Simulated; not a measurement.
Property card for two-dimensional W₂NO₂

W₂NO₂:
```xyz
5
Lattice="2.7997 0.0000 0.0000 -1.3998 2.4246 0.0000 0.0000 0.0000 37.0000" Properties=species:S:1:pos:R:3 pbc="T T F"
O      0.0000     1.6164    15.7418
W      1.3998     0.8082    17.0129
N      0.0000     0.0000    18.7024
W      0.0000     1.6164    20.0321
O      0.0000     0.0000    21.2582
```
The layer is periodic in x and y and isolated along z.

Method: r²SCAN+D4 (plane waves, PAW). Lattice and atoms are relaxed at this level; other levels are named.

Structure:

- In-plane lattice: a = 2.800 Å
- Distance between the outermost nuclei: 5.52 Å

Electronic structure:

* **Electronic character**: metallic
* **Work function**: 6.03 from the upper, 7.40 eV from the lower vacuum level
* **Step of the vacuum level across the layer**: 1.37 eV
* **Gap with spin–orbit coupling**: none

Space group P3m1 (M2XT2 MXene (mixed sites)-type). The layer was typed in or built on a layer type; whether it exists free-standing was not checked. Symmetry was held in the r²SCAN+D4 relaxation; whether a distortion lowers the energy is not shown. The workflow began spin-polarised and lost its moments. No Hubbard U is applied. Scalar-relativistic: spin–orbit coupling is off unless named, which matters more the heavier the elements.

Potentials: the later of the program's two PAW sets.
